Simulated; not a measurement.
## One compound in many structure types

A short materials screen. Relaxing one composition in several structure types shows which are competitive, which pressure would favour, and how volume and gap change with structure.

The reference row is InSb, zinc blende. The reference is the lowest phase computed, which need not be the stable form in nature.

**Data**

Levels of theory: energy: PBE, total energy at 0 K with the change to a 700 eV cutoff added (comparable within one formula alone); volume per atom: PBE, relaxed cell; gap: PBE.

The figures follow from the printed values by these rules: ΔE = E − E_ref; ΔV = V − V_ref; temperature scale ΔE/k_B = 11.605 K/meV × ΔE.

```
crystal                       E (eV/atom)  V (Å³/atom)  gap (eV)  ΔE (meV/atom)  ΔV (Å³/atom)  ΔE/k_B (K)
----------------------------  -----------  -----------  --------  -------------  ------------  ----------
InSb, WC type, P-6m2            −6041.091        30.39      0.00          204.0         −6.12        2400
InSb, zinc blende, reference    −6041.295        36.51      0.00            0.0          0.00           0
InSb, PtS type, P4₂/mmc         −6040.888        37.59      0.00          407.0          1.08        4700
InSb, NiAs type                 −6041.126        29.31      0.00          169.0         −7.20        2000
InSb, cinnabar type, P6₂22      −6041.179        32.62      0.00          116.0         −3.89        1300
```

Model phases, started by placing the elements on a structure type or from a typed cell, with no claim that they are known: InSb, WC type, P-6m2; InSb, PtS type, P4₂/mmc; InSb, NiAs type; InSb, cinnabar type, P6₂22. The cell started as cinnabar (P3₂21) relaxed almost exactly to the higher symmetry P6₂22, so its row no longer stands for true cinnabar. Runs started from generated or typed cells of the structure named: InSb, zinc blende. No gap (0.00) means none at this level, which can close a small real gap. Spin–orbit coupling is left out unless named.

**Worked example**

Worked for InSb, WC type, P-6m2:

ΔE = 1000 × (−6041.091 − (−6041.295)) = 204.0 meV/atom; ΔV = 30.39 − 36.51 = −6.12 Å³/atom; ΔE/k_B: 11.605 × 204.0 = 2400 K.

**Result**

Ranking by ΔE, lowest first: InSb, zinc blende (0.0 ± 5.0), InSb, cinnabar type, P6₂22 (116.0 ± 5.0), InSb, NiAs type (169.0 ± 5.0), InSb, WC type, P-6m2 (204.0 ± 5.0), InSb, PtS type, P4₂/mmc (407.0 ± 5.0). The ± follows from allowances picked for this note (energy 0.004 eV/atom, 3 meV/atom on the figure itself), carried to first order and added in quadrature, each row's own inputs moving alone; ≈ joins neighbours closer than their two ± added in quadrature.

The trade-off between low ΔE and low volume per atom leaves these rows undominated: InSb, zinc blende (0.0, 36.51); InSb, cinnabar type, P6₂22 (116.0, 32.62); InSb, NiAs type (169.0, 29.31). The reference is on the front.

Denser than the reference, so favoured by pressure; with fixed volumes the enthalpies cross at P ≈ 0.1602 ΔE/|ΔV|: InSb, NiAs type 0.1602 × 169.0/7.20 = 3.8 GPa, InSb, cinnabar type, P6₂22 0.1602 × 116.0/3.89 = 4.8 GPa, InSb, WC type, P-6m2 0.1602 × 204.0/6.12 = 5.3 GPa. Each is against the reference alone, so another phase may come first, and differences in compressibility move them.

**Caveats**

Vibrational free energy is left out, and phases that were not computed could lie lower. Rows are a sample of the computed phases of this formula. Limits of the draw: a spread of over 30 meV/atom, none over 0.9 eV/atom above the reference, within 8 meV/atom of the lowest or within 3 meV/atom of a neighbour. As a rule kept out of such tables: 4f compounds, open-shell compounds run without a Hubbard term, cells found unstable in the tests at hand, cells close to a higher symmetry, and runs set to a pressure or over 12 % in volume from the crystal's fullest run.
